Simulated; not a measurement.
CuSn (P6_3/mmc), rigid cleavage

Computed with DFT r2SCAN, scalar-relativistic, plane waves, PAW. Settings: plane waves to 500 eV, k-mesh 13×13×5 (Γ-centred), Gaussian smearing 0.15 eV. No spin polarisation. Energies are free energies at this smearing, counted from the undisturbed cell; pressure is positive in compression.

Zero of the scan (relaxed at this level; it needn't be the usual structure):

```yaml
crystal:
  lattice:
    - [-4.13865, 0.00000, 0.00000]
    - [-2.06933, -3.58418, 0.00000]
    - [0.00000, 0.00000, 10.02465]
  atoms:
    - { symbol: Cu, position: [0.00000, 0.00000, 0.43750] }
    - { symbol: Cu, position: [0.00000, 0.00000, 0.93750] }
    - { symbol: Cu, position: [0.00000, 0.00000, 0.18750] }
    - { symbol: Cu, position: [0.00000, 0.00000, 0.68750] }
    - { symbol: Sn, position: [0.33333, 0.33333, 0.06250] }
    - { symbol: Sn, position: [0.33333, 0.33333, 0.56250] }
    - { symbol: Sn, position: [0.66667, 0.66667, 0.31250] }
    - { symbol: Sn, position: [0.66667, 0.66667, 0.81250] }
```

The cut lies on the cell's a–b face, a (0 0 1) plane (indices in the standard cell, whose axes needn't be the Cartesian ones shown) of area 14.83 Å², between layers 1.25 Å apart. Vector c is lengthened by d along the normal with the atoms' Cartesian places fixed: one unrelaxed cut a cell. The cell is metallic on the mesh throughout.

| d (Å) | energy (J/m²) | traction dE/dd (GPa) |
| --- | --- | --- |
| 0.00 | 0.00 | -0.3 |
| 0.50 | 0.46 | 14.1 |
| 1.00 | 1.16 | 12.9 |
| 3.00 | ? | ? |

(1) Give the withheld values.

Answers

(1) energy (J/m²) at d (Å) = 3.00: 2.36; traction dE/dd (GPa) at d (Å) = 3.00: 1.8.

Cost: 4 runs of about 31 core-minutes in all, on Arm Neoverse N1 (shared hosts).